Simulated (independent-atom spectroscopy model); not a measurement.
**Ba₂TbSbO₆: calculated X-ray and electron spectroscopy data**

Density 7.166 g/cm³ (from a cell in the Crystallography Open Database); formula mass 651 g/mol; mass fractions Ba 42.2 %, Tb 24.4 %, Sb 18.7 %, O 14.7 %.

**Photoelectron survey.** Simulated without chemical shifts from Dirac-Slater cross sections, dipole angular factors and TPP-2M paths; analyser transmission is flat. The TPP-2M gap parameter is set to 0, which shortens the paths if the solid is an insulator. Listed are full shells bound by more than 14 eV, with kinetic energy above 150 eV and area above 1 % of the strongest (a doublet is listed only if both partners pass the cuts on binding and kinetic energy, and then whole if its stronger partner passes 1 %); Auger lines and the 2s levels of N, O and F are left out, and shallow levels are bands in real solids.

Conditions: photon energy 1253.6 eV, 90° between source and analyser.

```tsv
binding energy (eV)	assignment	relative intensity
14.8	Ba 5p3/2	3.2
17.0	Ba 5p1/2	1.6
22.6	Tb 5p3/2	2.1
28.7	Tb 5p1/2	0.99
30.3	Ba 5s	1.7
32.1	Sb 4d5/2	7.6
33.3	Sb 4d3/2	5.3
45.6	Tb 5s	1.1
89.9	Ba 4d5/2	26.9
92.6	Ba 4d3/2	18.6
95.6	Sb 4p	10.7
150.5	Tb 4d	38.1
153.2	Sb 4s	3.2
178.6	Ba 4p3/2	18.9
192.0	Ba 4p1/2	9.0
253.5	Ba 4s	7.8
284.1	Tb 4p3/2	12.5
322.4	Tb 4p1/2	5.4
396.0	Tb 4s	4.7
528.2	Sb 3d5/2	45.3
532.0	O 1s	56.6
537.5	Sb 3d3/2	30.8
766.4	Sb 3p3/2	18.3
780.5	Ba 3d5/2	100.0
795.7	Ba 3d3/2	66.6
812.7	Sb 3p1/2	8.0
940.0	Sb 3s	5.1
```

**Electron-excited X-ray lines.** Simulated for a thin foil from relativistic binary-encounter-Bethe cross sections with tabulated yields, Coster-Kronig feeding and branching; no absorption or detector response. Only a fixed set of main lines is modelled (Kα, Kβ; from Sc Lℓ, Lη, Lα, Lβ1-4,6,15, Lγ1-3; from Gd Mα and Mβ, which are rough), and Siegbahn partners within 80 eV are merged at their weighted mean. Lines under 0.5 % are left out.

Conditions: 200 keV beam, spectrum up to 20 keV.

```
energy (keV)  assignment  relative intensity
       0.525     O Kα1,2               100.0
       1.239    Tb Mα1,2                19.8
       1.272       Tb Mβ                 7.7
       3.188       Sb Lℓ                 1.3
       3.604    Sb Lα1,2                34.6
       3.844      Sb Lβ1                15.1
       3.915    Sb Lβ3,4                 5.8
       3.954       Ba Lℓ                 2.3
       4.101   Sb Lβ2,15                 4.4
       4.331       Ba Lη                0.74
       4.349      Sb Lγ1                 1.9
       4.465    Ba Lα1,2                60.0
       4.600    Sb Lγ2,3                 1.2
       4.827      Ba Lβ1                26.7
       4.897    Ba Lβ3,4                10.5
       4.994      Ba Lβ6                0.52
       5.157   Ba Lβ2,15                 9.5
       5.531      Ba Lγ1                 4.3
       5.546       Tb Lℓ                 1.3
       5.804    Ba Lγ2,3                 2.4
       6.269    Tb Lα1,2                31.1
       6.940      Tb Lβ4                 2.7
       6.977      Tb Lβ1                13.8
       7.097      Tb Lβ3                 3.8
       7.367   Tb Lβ2,15                 5.2
       8.105      Tb Lγ1                 2.4
       8.413    Tb Lγ2,3                 1.6
```

**Photon attenuation.** Calculated by the mixture rule from the Elam, Ravel and Sieber tables (narrow beam).

```
hν (keV)  μ/ρ (cm²/g)  half-value layer (mm)  photo (%)  coherent (%)  incoherent (%)
       5        367.9                0.00263       98.7           1.3             0.0
     8.4        260.1                0.00372       98.8           1.2             0.0
    8.57        247.1                0.00391       98.7           1.2             0.0
    27.4        12.04                 0.0803       92.4           6.8             0.9
      30        9.472                  0.102       91.3           7.5             1.1
      40        15.96                 0.0606       96.4           2.9             0.7
   59.54        8.048                  0.120       95.5           3.1             1.4
     100        2.071                  0.467       89.5           5.0             5.5
   122.1        1.242                  0.779       85.3           5.9             8.9
     200       0.3929                   2.46       67.2           7.6            25.2
```
